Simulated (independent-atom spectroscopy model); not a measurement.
Photoelectron survey of VPO₅

Material: VPO₅, density 3.436 g/cm³ (from a DFT-relaxed cell). Simulated survey. Each area is atoms × Dirac-Hartree-Slater cross section × dipole angular factor (unpolarised light) × TPP-2M mean free path, with flat transmission and tabulated elemental binding energies, so there are no chemical shifts. The TPP-2M gap parameter is set to 0, which shortens the paths if the solid is an insulator. The tabulated P 2p energy lies about 5 eV above that of elemental phosphorus, near the values of phosphates. Listed are full shells bound by more than 14 eV, with kinetic energy above 150 eV and area above 1 % of the strongest (a doublet is listed only if both partners pass the cuts on binding and kinetic energy, and then whole if its stronger partner passes 1 %); Auger lines and the 2s levels of N, O and F are left out, and shallow levels are bands in real solids.

Conditions: photon energy 1486.7 eV, 60° between source and analyser.

```csv
binding energy (eV),assignment,relative intensity
16.2,P 3s,1.1
37.2,V 3p,9.0
66.3,V 3s,5.0
135.3,P 2p3/2,6.7
136.2,P 2p1/2,3.4
189.3,P 2s,10.3
512.1,V 2p3/2,41.9
519.8,V 2p1/2,21.5
532.0,O 1s,100.0
626.7,V 2s,22.9
```

Q: How do the shares of the listed intensity compare with the atomic fractions?

A: V: 45.2 % of the intensity, 14.3 % of the atoms; O: 45.1 % of the intensity, 71.4 % of the atoms; P: 9.7 % of the intensity, 14.3 % of the atoms. Subshell cross sections and mean free paths differ from peak to peak.
